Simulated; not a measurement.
AlV2C:
```yaml
crystal:
  lattice:
    - [2.88763, 0.00000, 0.00000]
    - [-1.44382, 2.50076, 0.00000]
    - [0.00000, 0.00000, 13.11702]
  atoms:
    - { symbol: Al, position: [0.33333, 0.66667, 0.25000] }
    - { symbol: Al, position: [0.66667, 0.33333, 0.75000] }
    - { symbol: V, position: [0.33333, 0.66667, 0.58551] }
    - { symbol: V, position: [0.66667, 0.33333, 0.41449] }
    - { symbol: V, position: [0.66667, 0.33333, 0.08551] }
    - { symbol: V, position: [0.33333, 0.66667, 0.91449] }
    - { symbol: C, position: [0.00000, 0.00000, 0.00000] }
    - { symbol: C, position: [0.00000, 0.00000, 0.50000] }
```

Relaxed with r²SCAN. Special points in fractions of this cell's reciprocal vectors: Γ (0.000, 0.000, 0.000); M (0.500, 0.000, 0.000); K (0.333, 0.333, 0.000); A (0.000, 0.000, 0.500); L (0.500, 0.000, 0.500); H (0.333, 0.333, 0.500).

Q: List the band energies nearest the Fermi level at these points for the unnamed program at the r²SCAN level (PAW).

A: In eV from the Fermi level; about four levels below and three above (degenerate sets whole), none deeper than 8.9 eV; points with the same levels are listed once.

| k | below | above |
|---|---|---|
| Γ | -0.26 -0.26 -0.24 -0.24 | 0.54 0.54 0.58 0.58 |
| M | -2.63 -2.57 -1.76 -1.74 | 0.70 1.03 1.12 |
| K | -1.89 -1.89 -1.36 -0.36 | 1.13 1.13 1.38 1.38 |
| A | -0.25 -0.25 -0.25 -0.25 | 0.56 0.56 0.56 0.56 |
| L | -2.58 -2.58 -1.75 -1.75 | 0.93 0.93 1.10 1.10 |
| H | -1.79 -1.79 -0.84 -0.84 | 1.05 1.05 1.51 1.51 |

Space group P6_3/mmc. Symmetry was held in the r²SCAN relaxation. The run is not spin-polarised.

Potentials: the earlier of the program's two PAW sets. The files were generated under PBE; for other functionals the program regenerates the frozen cores, and for LDA and PBEsol the local potential too.
